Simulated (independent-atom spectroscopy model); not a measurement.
**X-ray reflectivity of SiC / Si**

Model calculation of the specular X-ray reflectivity by Parratt recursion with Névot-Croce roughness and Henke factors; no beam divergence or background; θ is the grazing angle of incidence, not 2θ. Photon energy 6930.3 eV; layers from the top.

| layer | density (g/cm³) | thickness (nm) | roughness of its top (nm) |
| --- | --- | --- | --- |
| SiC | 3.15 | 1.77 | 0.51 |
| Si | 2.33 | substrate | 0.59 |

(θ (°), log₁₀ R): (0.100, -0.01), (0.150, -0.02), (0.200, -0.03), (0.250, -0.09), (0.300, -0.92), (0.350, -1.35), (0.400, -1.65), (0.450, -1.88), (0.500, -2.08), (0.550, -2.25), (0.600, -2.40), (0.650, -2.54), (0.700, -2.67), (0.750, -2.79), (0.800, -2.90), (0.850, -3.00), (0.900, -3.10), (0.950, -3.20), (1.000, -3.29), (1.050, -3.38), (1.100, -3.47), (1.150, -3.56), (1.200, -3.65), (1.250, -3.74), (1.300, -3.83), (1.350, -3.91), (1.400, -4.00), (1.450, -4.09), (1.500, -4.17), (1.550, -4.26), (1.600, -4.35), (1.650, -4.44), (1.700, -4.53), (1.750, -4.62), (1.800, -4.71), (1.850, -4.80), (1.900, -4.89), (1.950, -4.98), (2.000, -5.08), (2.050, -5.17)

The reflectivity stays below one half from 0.3° on. Away from its ends the grid shows no minima deeper than 0.02 in log₁₀ R, and log₁₀ R is -5.2 at 2.05°.
